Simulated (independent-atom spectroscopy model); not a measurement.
LaBPd₃: ion backscattering

Material: LaBPd₃, density 10.295 g/cm³ (from a cell in the Crystallography Open Database). Simulated ion backscattering from a thin film (Rutherford cross sections with L'Ecuyer screening, mean atomic weights, no energy loss or resonances); ideal resolution, and atoms about as light as the ion give no peak.

Input settings:

```yaml
task: "rbs"
elements: ["La", "B", "Pd"]
counts: [1, 1, 3]
density: 10.295   # g/cm^3
ion: "He"
ion_energy: 1.5   # MeV
scattering_angle: 170   # deg
```

Conditions: 1.5 MeV ⁴He ions, scattering angle 170°.

| energy (keV) | assignment | relative intensity | kinematic factor | cross section (b/sr) |
| --- | --- | --- | --- | --- |
| 320 | B | 0.30 | 0.2136 | 0.0437 |
| 1292 | Pd | 100.0 | 0.8612 | 4.88 |
| 1338 | La | 51.1 | 0.8919 | 7.48 |

**Question.** How do the shares of the listed intensity compare with the atomic fractions?

**Answer.** Pd: 66.1 % of the intensity, 60.0 % of the atoms; La: 33.7 % of the intensity, 20.0 % of the atoms; B: 0.2 % of the intensity, 20.0 % of the atoms. The Rutherford cross section grows roughly as Z².
